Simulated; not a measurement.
## Notes on LaSbAu

```xyz
12
Lattice="2.3022 3.9876 0.0000 -2.3022 3.9876 0.0000 0.0000 0.0000 16.7084" Properties=species:S:1:pos:R:3 pbc="T T T"
La    0.0000    0.0000    0.0000
La    0.0000    0.0000    8.3542
Sb    0.0000    2.6584    1.8847
Sb    0.0000    5.3168   10.2389
Sb    0.0000    2.6584    6.4695
Sb    0.0000    5.3168   14.8237
Au    0.0000    2.6584   10.9844
Au    0.0000    5.3168    2.6302
Au    0.0000    2.6584   14.0781
Au    0.0000    5.3168    5.7239
La    0.0000    0.0000    4.1771
La    0.0000    0.0000   12.5313
```

Single point with r2SCAN, no spin polarisation. Cutoff 500 eV, PAW datasets, 9×9×2 Γ-centred k mesh, fermi-dirac filling (width 0.1 eV).

**Question.** What is the formation energy?

**Answer.** -1.09 eV an atom against the elements' usual phases (free molecules for gases, crystals otherwise, with no correction for O₂ or N₂), so it is bound against them; other compounds may still compete. Relaxing would lower it.

**Question.** What does the stress say?

**Answer.** The pressure is 4.7 GPa (compression positive), so with the atoms held at these fractions the cell would first expand.

**Question.** What do density and ELF say about some of the short contacts?

**Answer.** Sb–Au at 2.76 Å: least valence density 0.38 e/Å³ and ELF 0.36 there. Au–La at 3.08 Å: least valence density 0.23 e/Å³ and ELF 0.19 there. Au–Au at 3.09 Å: least valence density 0.24 e/Å³ and ELF 0.28 there. Both are smooth PAW fields, read partly inside the augmentation spheres.

**Question.** Where is the largest force?

**Answer.** The largest is on Sb3 (and as large on other atoms): 0.18 eV/Å, components (0.00, 0.00, -0.18). It makes 106° with the line to a nearest neighbour, Au8 at 2.76 Å.

**Question.** What happens at the Fermi level?

**Answer.** It is a metal, with about 0.65 states/eV a cell as the mean within 0.25 eV of the Fermi level, mostly La d (53 %).

**Question.** Give the Bader charges.

**Answer.** Bader charges in e: La +1.53 to +1.60, Sb -0.60, Au -0.97. In the mean La gives up most and Au takes most.

Origin: a database entry at a rescaled volume. Caveats: f levels without a U or exact exchange are poorly placed.

The run behind this (12 atoms in its input) took 3.6 min on one thread (processor not recorded). The program was a development build.
